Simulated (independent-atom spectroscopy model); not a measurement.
**X-ray fluorescence of Li₂Fe₅Si₄O₁₄**

Material: Li₂Fe₅Si₄O₁₄, density 3.534 g/cm³ (from a DFT-relaxed cell). Calculated with the Sherman equation for a thick sample under monochromatic light: primary fluorescence only, ideal detector. Only a fixed set of main lines is modelled (Kα, Kβ; from Sc Lℓ, Lη, Lα, Lβ1-4,6,15, Lγ1-3; from Gd Mα and Mβ, which are rough), and Siegbahn partners within 80 eV are merged at their weighted mean. Lines under 1 keV or 0.3 % are left out.

Input settings:

```yaml
task: "xrf"
elements: ["Li", "Fe", "Si", "O"]
counts: [2, 5, 4, 14]
density: 3.534   # g/cm^3
photon_energy: 12.0   # keV
incidence_angle: 60   # deg
take_off_angle: 40   # deg
```

Conditions: 12 keV photons, incidence 60°, take-off 40° from the surface.

| energy (keV) | assignment | relative intensity | depth (μm) |
| --- | --- | --- | --- |
| 6.400 | Fe Kα1,2 | 100.0 | 18 |
| 7.058 | Fe Kβ1,3 | 15.8 | 21 |

The depth is the 1/e sampling depth of each line in this geometry.

No peak is listed for Li, Si, O: its lines are not excited, lie outside the range or fall under the cut.
